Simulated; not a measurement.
A run. Input:

Input:
```yaml
crystal:
  lattice:
    - [6.0675835785, 1.5078807034, 0.0]
    - [-6.0675835785, 1.5078807034, 0.0]
    - [-1.3665225073, 0.0, 5.5864778075]
  atoms:
    - { symbol: Ga, position: [0.9093105015, 0.0906894985, 0.7049529752] }
    - { symbol: Ga, position: [0.0906894985, 0.9093105015, 0.2950470248] }
    - { symbol: Ga, position: [0.6588900762, 0.3411099238, 0.8142855129] }
    - { symbol: Ga, position: [0.3411099238, 0.6588900762, 0.1857144871] }
    - { symbol: O, position: [0.8269204972, 0.1730795028, 0.9378010571] }
    - { symbol: O, position: [0.1730795028, 0.8269204972, 0.0621989429] }
    - { symbol: O, position: [0.8343229997, 0.1656770003, 0.3906579592] }
    - { symbol: O, position: [0.1656770003, 0.8343229997, 0.6093420408] }
    - { symbol: O, position: [0.4964273785, 0.5035726215, 0.755796634] }
    - { symbol: O, position: [0.5035726215, 0.4964273785, 0.244203366] }
kpoints:
  mp_grid: { grid: [9, 9, 5] }
  band_path:
    path:
      - [[0.0, 0.0, 0.0], [0.266363674, 0.266363674, 0.0]]  # Γ-C
      - [[-0.266363674, 0.733636326, 0.0], [-0.5, 0.5, 0.0], [0.0, 0.0, 0.0], [-0.5, 0.5, 0.5], [-0.2581596138, 0.7418403862, 0.5]]  # C_2-Y_2-Γ-M_2-D
      - [[0.2581596138, 0.2581596138, 0.5], [0.0, 0.0, 0.5], [0.0, 0.0, 0.0]]  # D_2-A-Γ
      - [[0.0, 0.5, 0.5], [0.0, 0.0, 0.0], [0.0, 0.5, 0.0]]  # L_2-Γ-V_2
      - [VBM, CBM]
    npoints: 12
basis: { xc_grid: 2 }
hamiltonian:
  xc: lda
  pseudopotentials: { kind: paw }
scf:
  n_extra_bands: 20
  convergence: { dr2_threshold: 0.0000000001 }
  occupations: { method: fixed }
checkpoint: { write: static.run }
output:
  forces: true
  stress: true
  eigenvalues: true
  cutoff_correction: 700 eV
  dos:
    e_range: [-15.0, 12.0]
    de: 0.05
    nscf_kmesh: { grid: [14, 14, 8] }
    projected: { site_lists: { cell: [Ga, O] } }
```

Output (shortened):

```
basis.fft_grid_basis auto: the FFT boxes are laid along the combinations [[1, 1, 0], [0, 1, 0], [0, 0, 1]] of the cell's own vectors, 3.016, 6.252 and 5.751 Å …
Pseudopotential: Ga, paw, valence charge 13
Pseudopotential: O, paw, valence charge 6
Functional definition: SPW92
Crystal: 10 atoms, lattice volume = 102.224 Å³
Basis set: ecut = 420 eV, 1991 PW (Γ), FFT grids on a1+a2, a2, a3, exchange–correlation on 48×90×80 points (8 copies of the dense FFT grid, shifted against one another)
Bands: 64, of which v1, the nominal top of the filled ones, is band 44 counted from 1 (43 counted from 0)
Symmetry: 4 space group operations
Space group: C2/m (ITA 12), of the structure as read, at distance tolerance 4.7e-5 Å
k-points: 115 of 405
SCF iter   1: F=—  HF=-18163.995826 eV  |F-HF|=—  |Δ(HF+E_count)|=         —  Δρ=1.92e-2  dr2=3.11e-1  ethr=1.77e-3  ⟨swp⟩=4.9  Hψ=23298  notcnv=0  defer=2066
preconditioner: auto → Resta (q_TF=auto, 2.661 Å⁻¹)
SCF iter   2: F=—  HF=-18163.905899 eV  |F-HF|=—  |Δ(HF+E_count)|=   8.99e-2  Δρ=4.19e-3  dr2=6.57e-3  ethr=3.53e-4  ⟨swp⟩=2.1  Hψ=9975  notcnv=0  defer=2068
SCF iter   3: F=—  HF=-18163.904239 eV  |F-HF|=—  |Δ(HF+E_count)|=   1.66e-3  Δρ=2.00e-3  dr2=2.08e-3  ethr=7.47e-6  ⟨swp⟩=2.9  Hψ=10392  notcnv=0  defer=2070
SCF iter   4: F=—  HF=-18163.903725 eV  |F-HF|=—  |Δ(HF+E_count)|=   5.14e-4  Δρ=5.60e-4  dr2=2.11e-4  ethr=2.37e-6  ⟨swp⟩=2.0  Hψ=9205  notcnv=0  defer=2070
SCF iter   5: F=—  HF=-18163.903584 eV  |F-HF|=—  |Δ(HF+E_count)|=   1.41e-4  Δρ=1.26e-4  dr2=1.17e-5  ethr=2.39e-7  ⟨swp⟩=2.0  Hψ=10357  notcnv=0  defer=1588
SCF iter   6: F=—  HF=-18163.903587 eV  |F-HF|=—  |Δ(HF+E_count)|=   2.86e-6  Δρ=4.38e-5  dr2=1.41e-6  ethr=1.33e-8  ⟨swp⟩=2.0  Hψ=9347  notcnv=0  defer=1588
SCF iter   7: F=—  HF=-18163.903586 eV  |F-HF|=—  |Δ(HF+E_count)|=   8.85e-7  Δρ=1.31e-5  dr2=1.56e-7  ethr=1.61e-9  ⟨swp⟩=2.0  Hψ=10450  notcnv=0  defer=1588
SCF iter   8: F=—  HF=-18163.903586 eV  |F-HF|=—  |Δ(HF+E_count)|=   3.01e-8  Δρ=3.64e-6  dr2=9.83e-9  ethr=1.77e-10  ⟨swp⟩=2.0  Hψ=10218  notcnv=0  defer=1588
SCF iter  11: F=-18163.903586 eV  HF=-18163.903586 eV  |F-HF|=7.28e-12  |Δ(HF+E_count)|=  1.09e-11  Δρ=1.20e-7  dr2=1.01e-11  ethr=1.00e-12  ⟨swp⟩=9.3  Hψ=35509  notcnv=0
SCF 1 converged in 11 iterations: F = -18163.903586 eV  dr2 = 1.01e-11
NSCF: frozen V_eff on 68 k-points
NSCF: frozen V_eff on 68 k-points
NSCF: frozen V_eff on 68 k-points
NSCF: frozen V_eff on 68 k-points
NSCF: frozen V_eff on 68 k-points
NSCF: frozen V_eff on 53 k-points
NSCF: frozen V_eff on 5 k-points
NSCF: frozen V_eff on 27 k-points
NSCF: frozen V_eff on 13 k-points
NSCF: frozen V_eff on 12 k-points
NSCF: frozen V_eff on 18 k-points
NSCF: frozen V_eff on 20 k-points
NSCF: frozen V_eff on 4 k-points
NSCF: frozen V_eff on 7 k-points
NSCF: frozen V_eff on 6 k-points
NSCF: frozen V_eff on 125 k-points
NSCF: frozen V_eff on 429 k-points
SCF converged after 11 iterations
Free energy (F): -18163.903586 eV
Harris-Foulkes:  -18163.903586 eV  (|F-HF|=7.28e-12)
Internal energy: -18163.903586 eV  (E = F + TS)
E sigma→0 (E₀):  -18163.903586 eV
Estimated correction to a cutoff of 700 eV: -0.065090 eV
Fermi energy:    8.141433 eV
--- Per-component energies (eV) ---
  E_band       = -100.621536
  E_kinetic    = 1518.112675
  E_local      = -9010.202790  (includes V_loc(G=0)·N_el)
  E_nonlocal   = 2040.468063
  E_hartree    = 4039.657277
  E_xc         = -705.099018
  E_vxc        = -788.626592  (∫ρ·V_xc dr)
  E_paw        = -8572.139226  (= ΣΔE_a)
  E_vpaw       = -1939.702082  (= ΣTr[D̂ρ^β])
  E_aug_tail   = 0.014608  (compensation charges beyond the density's cutoff)
  E_ewald      = -7482.210624
  E_core_change = 7.495449  (= ΣΔE_core)
  E_smearing   =  0.000000  (= −TS)
  E_closure    = 0.000000  (closes the sum)
  Σ components = -18163.903586   (vs F -18163.903586, Δ=0.00e0)
  [band-id]    e_kinetic+e_local+e_nonlocal+2·e_hartree+e_vxc+e_vpaw+e_augmentation_tail = -100.621563   (vs E_band -100.621536, Δ=-2.75e-5)
--- Forces (eV/Å), atoms counted from 1 ---
  atom   1  Ga    -0.00021563     0.00000000     0.00002178
  atom   2  Ga     0.00021563     0.00000000    -0.00002178
  atom   3  Ga    -0.00069277     0.00000000     0.00130966
  atom   4  Ga     0.00069277     0.00000000    -0.00130966
  atom   5  O     -0.00044833     0.00000000    -0.00014862
  atom   6  O      0.00044833     0.00000000     0.00014862
  atom   7  O     -0.00099315     0.00000000     0.00070942
  atom   8  O      0.00099315     0.00000000    -0.00070942
  atom   9  O      0.00102425     0.00000000     0.00015419
  atom  10  O     -0.00102425     0.00000000    -0.00015419
  max |Σ_I F_I| component: 2.17e-19 eV/Å
--- Stress (GPa, compression-positive) ---
       -0.018787       0.000000      -0.002861
        0.000000      -0.003504       0.000000
       -0.002861       0.000000      -0.019071
  P = ⅓ Tr σ = -0.0138 GPa (-0.138 kbar)
--- Band table (eV; the first three rows and the last of 115) ---
  k-point 0: bands = ["-10.7638", "-9.4835", "-9.4698", "-9.3680", "-8.8387", "-8.8385", "-4.8930", "-4.8550", "-4.8490", "-4.8034", "-4.6592", "-4.6444", "-4.6437", "-4.6287", "-4.5749", "-4.4379", "-4.4263", "-4.4251", "-4.3785", "-4.3603", "-4.3390", …
  k-point 1: bands = ["-10.6874", "-9.6439", "-9.4722", "-9.2963", "-8.9085", "-8.7855", "-4.8805", "-4.8565", "-4.8501", "-4.8014", "-4.7372", "-4.6678", "-4.6309", "-4.6107", "-4.5609", "-4.4552", "-4.4433", "-4.4229", "-4.4100", "-4.3463", "-4.3373", …
  k-point 2: bands = ["-10.5106", "-9.9020", "-9.4835", "-9.2154", "-8.9509", "-8.7816", "-4.8580", "-4.8533", "-4.8525", "-4.8124", "-4.7870", "-4.7374", "-4.6021", "-4.5690", "-4.5628", "-4.4897", "-4.4832", "-4.4295", "-4.4020", "-4.3711", "-4.3350", …
  k-point 114: bands = ["-10.4388", "-10.0163", "-9.5193", "-9.1374", "-8.9804", "-8.7544", "-4.8966", "-4.8640", "-4.8533", "-4.8117", "-4.7396", "-4.6979", "-4.6352", "-4.6313", "-4.6038", "-4.5646", "-4.4534", "-4.4435", "-4.4324", "-4.4063", "-4.3313", …
```

Cost: roughly 5 core-minutes on shared cores.

The LDA relaxation kept the symmetry of its start; of distortions, only those at the zone centre were tested. Spin–orbit coupling is left out wherever it is not named.

Potentials: the later of the program's two PAW sets.

The program is a plane-wave DFT code.
